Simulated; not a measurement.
An input:

Input:
```yaml
crystal:
  lattice:
    - [5.9708375315, 0.0, 0.0]
    - [0.0, 5.9708375315, 0.0]
    - [0.0, 0.0, 5.9708375315]
  atoms:
    - { symbol: Ru, position: [0.0, 0.5, 0.5] }
    - { symbol: Ru, position: [0.5, 0.5, 0.0] }
    - { symbol: Ru, position: [0.5, 0.0, 0.5] }
    - { symbol: Ru, position: [0.0, 0.0, 0.0] }
    - { symbol: Se, position: [0.3802915814, 0.1197084186, 0.8802915814] }
    - { symbol: Se, position: [0.6197084186, 0.8802915814, 0.1197084186] }
    - { symbol: Se, position: [0.1197084186, 0.8802915814, 0.3802915814] }
    - { symbol: Se, position: [0.8802915814, 0.1197084186, 0.6197084186] }
    - { symbol: Se, position: [0.8802915814, 0.3802915814, 0.1197084186] }
    - { symbol: Se, position: [0.1197084186, 0.6197084186, 0.8802915814] }
    - { symbol: Se, position: [0.6197084186, 0.6197084186, 0.6197084186] }
    - { symbol: Se, position: [0.3802915814, 0.3802915814, 0.3802915814] }
kpoints:
  mp_grid: { grid: [5, 5, 5] }
hamiltonian:
  xc: r2scan
  pseudopotentials: { kind: paw }
scf:
  occupations: { method: gaussian, width: 0.01 }
relax:
  f_tol: 0.01
  max_steps: 60
  cell: { stress_tol: 0.015 }
output: { eigenvalues: true }
```

**Question.** How many symmetry operations and irreducible k-points will the run report?

**Answer.** 24 operations, 11 of 125 k-points.

**Question.** With a cutoff of 500 eV, how many plane waves at Γ?

**Answer.** 5449.

It took very roughly 50 core-seconds on shared server cores.

Space group Pa-3. The first step of the workflow began from a Materials Project structure, measured or hypothetical; the Crystallography Open Database files this formula in space group No. 205, but the cells were not matched. Its standing as an ambient phase is unchecked. The r²SCAN relaxation kept the symmetry of its start; its stability against distortions is not shown here. The run is not spin-polarised.

Potentials: the later of the program's two PAW sets.

The program is a plane-wave DFT code.
